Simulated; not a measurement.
**Every step of a relaxation of LaCl**

DFT, r2SCAN, PAW with the program's default frozen-core files, scalar-relativistic; a Γ-centred 7×7×7 k mesh, Fermi–Dirac smearing of 0.02 eV, no spin polarisation. The run relaxes cell and atoms at a target pressure of 0 GPa.

Command: `dft run input.yaml --threads 1 --pin off --max-ram 3072MiB --backend cpu --events-out ev --progress --plain --runs-dir out` It took 2.5 min on 1 thread of Arm Neoverse V2, on a shared host, peak memory 0.76 GiB.

```yaml
crystal:
  lattice:
    - [2.0513, 1.1843186072, 9.1986666667]
    - [-2.0513, 1.1843186072, 9.1986666667]
    - [0.0, -2.3686372144, 9.1986666667]
  atoms:
    - { symbol: La, position: [0.22101, 0.22101, 0.22101] }
    - { symbol: La, position: [0.77899, 0.77899, 0.77899] }
    - { symbol: Cl, position: [0.3843, 0.3843, 0.3843] }
    - { symbol: Cl, position: [0.6157, 0.6157, 0.6157] }
kpoints:
  mp_grid: { grid: [7, 7, 7] }
scf:
  occupations: { method: fermi_dirac, width: 0.02 }
hamiltonian:
  xc: r2scan
  pseudopotentials: { kind: paw }
output:
  forces: true
  stress: true
relax:
  f_tol: 0.005
  max_steps: 50
  cell: {}
```

Each step lists its free energy a cell above the last geometry, the pressure, the cell vectors (Å), and Cartesian positions (Å) with forces (eV/Å).

The first step:

```
step 1  dF = 15.10 meV  P = 0.26 GPa
  cell 2.0513 1.1843 9.1987  -2.0513 1.1843 9.1987  0.0000 -2.3686 9.1987
  La 0.0000 0.0000 6.0990   0.0000 0.0000 -0.2105
  La 0.0000 0.0000 21.4970   0.0000 0.0000 0.2105
  Cl 0.0000 0.0000 10.6051   0.0000 0.0000 -0.0832
  Cl 0.0000 0.0000 16.9909   0.0000 0.0000 0.0832
```

Spin–orbit coupling is left out, which matters for the heavy atoms. The PAW files were made under PBE.

Where does the relaxation end, and by which steps?

After 6 geometries, with conventional a, b, c = 4.073, 4.073, 28.617 Å, at 34.253 Å³/atom (+2.18 % against the start) in space group R-3m, with a shortest distance of 2.927 Å. The further steps:
```
step 2  dF = 80.04 meV  P = -0.63 GPa  (not accepted)
  cell 2.0314 1.1728 9.1263  -2.0314 1.1728 9.1263  0.0000 -2.3456 9.1263
  La 0.0000 0.0000 5.8607   0.0000 0.0000 0.7058
  La 0.0000 0.0000 21.5183   0.0000 0.0000 -0.7058
  Cl 0.0000 0.0000 10.6187   0.0000 0.0000 0.2844
  Cl 0.0000 0.0000 16.7603   0.0000 0.0000 -0.2844
step 3  dF = 7.71 meV  P = 0.16 GPa
  cell 2.0442 1.1802 9.2164  -2.0442 1.1802 9.2164  0.0000 -2.3605 9.2164
  La 0.0000 0.0000 6.0651   0.0000 0.0000 0.0284
  La 0.0000 0.0000 21.5842   0.0000 0.0000 -0.0284
  Cl 0.0000 0.0000 10.6493   0.0000 0.0000 0.0120
  Cl 0.0000 0.0000 16.9999   0.0000 0.0000 -0.0120
step 4  dF = 3.80 meV  P = 0.20 GPa
  cell 2.0387 1.1771 9.3080  -2.0387 1.1771 9.3080  0.0000 -2.3541 9.3080
  La 0.0000 0.0000 6.1225   0.0000 0.0000 0.0087
  La 0.0000 0.0000 21.8013   0.0000 0.0000 -0.0087
  Cl 0.0000 0.0000 10.7644   0.0000 0.0000 0.0063
  Cl 0.0000 0.0000 17.1595   0.0000 0.0000 -0.0063
step 5  dF = 0.12 meV  P = 0.06 GPa
  cell 2.0370 1.1760 9.5017  -2.0370 1.1760 9.5017  0.0000 -2.3521 9.5017
  La 0.0000 0.0000 6.2383   0.0000 0.0000 -0.0203
  La 0.0000 0.0000 22.2668   0.0000 0.0000 0.0203
  Cl 0.0000 0.0000 11.0263   0.0000 0.0000 -0.0105
  Cl 0.0000 0.0000 17.4788   0.0000 0.0000 0.0105
step 6  dF = 0.00 meV  P = 0.02 GPa
  cell 2.0363 1.1756 9.5389  -2.0363 1.1756 9.5389  0.0000 -2.3513 9.5389
  La 0.0000 0.0000 6.2564   0.0000 0.0000 -0.0012
  La 0.0000 0.0000 22.3603   0.0000 0.0000 0.0012
  Cl 0.0000 0.0000 11.0786   0.0000 0.0000 -0.0012
  Cl 0.0000 0.0000 17.5381   0.0000 0.0000 0.0012
step 7  dF = -0.42 meV  P = 0.02 GPa  (same geometry on a basis chosen anew; earlier energies don't compare to the last digit)
  cell 2.0363 1.1756 9.5389  -2.0363 1.1756 9.5389  0.0000 -2.3513 9.5389
  La 0.0000 0.0000 6.2564   0.0000 0.0000 -0.0012
  La 0.0000 0.0000 22.3603   0.0000 0.0000 0.0012
  Cl 0.0000 0.0000 11.0786   0.0000 0.0000 -0.0012
  Cl 0.0000 0.0000 17.5381   0.0000 0.0000 0.0012
```
